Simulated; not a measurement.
Te₂Rh: computed property card

Te2Rh:
```cif
data_RhTe2
_chemical_formula_sum 'Te2 Rh1'
_space_group_name_H-M_alt 'P 1'
_space_group_IT_number 1
_cell_length_a 3.96385
_cell_length_b 3.96385
_cell_length_c 5.49851
_cell_angle_alpha 90.000
_cell_angle_beta 90.000
_cell_angle_gamma 120.000
loop_
_space_group_symop_operation_xyz
  'x, y, z'
loop_
_atom_site_label
_atom_site_type_symbol
_atom_site_fract_x
_atom_site_fract_y
_atom_site_fract_z
_atom_site_occupancy
Te1 Te 0.33333 0.66667 0.24938 1
Te2 Te 0.66667 0.33333 0.75062 1
Rh1 Rh 0.00000 0.00000 0.00000 1
```

Space group P-3m1 (No. 164); conventional cell a = b = 3.964 Å, c = 5.499 Å, α = β = 90.00°, γ = 120.00°.

Method: PBE in a plane-wave PAW code. Geometry: relaxed at this level of theory. Other levels are named where they apply.

**Cell and energy**

```
Quantity                                                      Result
-----------------------------------------------------  -------------
Volume per atom                                             24.94 Å³
Density                                                   7.95 g/cm³
Formation energy from the elements (no fitted shifts)  -0.38 eV/atom
```

**Electronic structure**

```
Property                                                                    Result
------------------------------------  --------------------------------------------
Electronic character                                             metallic (no gap)
Density of states at the Fermi level  0.61 states/eV per atom (mean over ±0.08 eV)
```

The workflow started from a Materials Project entry (that database holds measured and hypothetical structures alike); the Crystallography Open Database files this formula in space group No. 164, but the cells were not matched. Its standing as an ambient phase is unchecked. The PBE relaxation kept the symmetry of its start; its stability against distortions is not shown here. The run is not spin-polarised. A crystal of weakly bound layers computed without a dispersion correction: the cell and the soft elastic constants depend strongly on that. With an odd number of electrons in the cell and no spin polarisation, the count alone makes it a metal. The references are the lowest solids computed at this level, not always the standard phases. Scalar-relativistic: spin–orbit coupling is off unless named, which matters more the heavier the elements.

Potentials: the later of the program's two PAW sets.
